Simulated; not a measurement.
Is this AlGa₃N₂ stable against decomposition?

Theory: DFT PBE, scalar-relativistic, plane waves, PAW. All cells share a 420 eV cutoff and Γ-centred k meshes spaced at most about 0.3 Å⁻¹ (about 0.25 or finer for metals, 2π included). No spin polarisation.

Formation energies are uncorrected and refer to the elements' standard structures at the same level (N₂ as a molecule).

These are static total energies at zero pressure.

The competitors are the elements and 7 reference phases of this chemical system (from databases or known types: Al2GaN3, Al3Ga, Al3GaN4, AlGa3N4, AlGaN2, AlN, GaN), relaxed at the same level; other known phases may be missing.

The candidate was reached from: MgSc3Ru2 type (P4/mmm).

```cif
data_structure
_symmetry_space_group_name_H-M 'P 1'
_symmetry_Int_Tables_number 1
_cell_length_a 2.8988
_cell_length_b 2.8988
_cell_length_c 10.0928
_cell_angle_alpha 90.000
_cell_angle_beta 90.000
_cell_angle_gamma 90.000
_cell_volume 84.81
loop_
_atom_site_label
_atom_site_type_symbol
_atom_site_fract_x
_atom_site_fract_y
_atom_site_fract_z
_atom_site_occupancy
Al1 Al 0.50000 0.50000 0.50000 1
Ga1 Ga 0.00000 0.00000 0.00000 1
Ga2 Ga 0.00000 0.00000 0.74634 1
Ga3 Ga 0.00000 0.00000 0.25366 1
N1 N 0.50000 0.50000 0.68670 1
N2 N 0.50000 0.50000 0.31330 1
```

Problem. Is it stable, and against what?

Solution. Not stable. Its formation energy is 0.160 eV/atom. The lowest competing mixture at this composition is this:

| phase | space group | source | share of atoms | ΔE_f (eV/atom) |
| --- | --- | --- | --- | --- |
| Ga | - | element | 0.3333 | -0.0013 |
| AlN | P6_3mc (No. 186) | COD | 0.3333 | -1.368 |
| GaN | P6_3mc (No. 186) | Materials Project | 0.3333 | -0.443 |

The lowest database cell of Ga (-0.0013) lies slightly below the reference, hence the non-zero entry.

The mixture lies at -0.604 eV/atom, and the candidate lies 0.76 eV/atom above it. The candidate matches no cell in the subsets of the Crystallography Open Database and the Materials Project at hand. A phase this far over the hull is unlikely to be made.
